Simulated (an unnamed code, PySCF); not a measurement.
**Question.** A design asks for mean static polarisability 37 to 54 bohr³ (r2SCAN/def2-TZVPD, PySCF); vertical ionisation energy (to the doublet) 7.7 to 11 eV (CCSD(T)/CBS(def2-TZVPPD,def2-QZVPPD), the unnamed code); highest occupied level -8 to -5.7 eV (r2SCAN/def2-TZVPD, PySCF). Which of the computed substances qualify?

**Answer.** Several could match; the four computed here: 

| substance | mean static polarisability | vertical ionisation energy (to the doublet) | highest occupied level | conditions |
|---|---|---|---|---|
| H3Sb (SMILES [SbH3]) | 47.0 bohr³ | 9.88 eV | -6.77 eV | gas phase, geometry B3LYP-D3(BJ)/def2-TZVPD; geometry B3LYP-D3(BJ)/def2-TZVP (unnamed code). Frozen core, no spin-orbit coupling |
| FIn (SMILES [F][In]) | 41.0 bohr³ | 9.78 eV | -6.79 eV | gas phase, geometry r2SCAN-D4/def2-TZVP; geometry B3LYP-D3(BJ)/def2-TZVP (unnamed code). Frozen core, no spin-orbit coupling |
| AuCl (SMILES [Cl][Au]) | 46.2 bohr³ | 10.60 eV | -7.02 eV | gas phase, geometry B3LYP-D3(BJ)/def2-TZVPD; geometry B3LYP-D3(BJ)/def2-TZVP (unnamed code). Frozen core, no spin-orbit coupling |
| H2Te (SMILES [TeH2]) | 44.4 bohr³ | 9.09 eV | -5.77 eV | gas phase, geometry PBE-D3(BJ)/def2-TZVPD; geometry B3LYP-D3(BJ)/def2-TZVP (unnamed code). Frozen core, no spin-orbit coupling |

Stability and synthesis are not judged here.
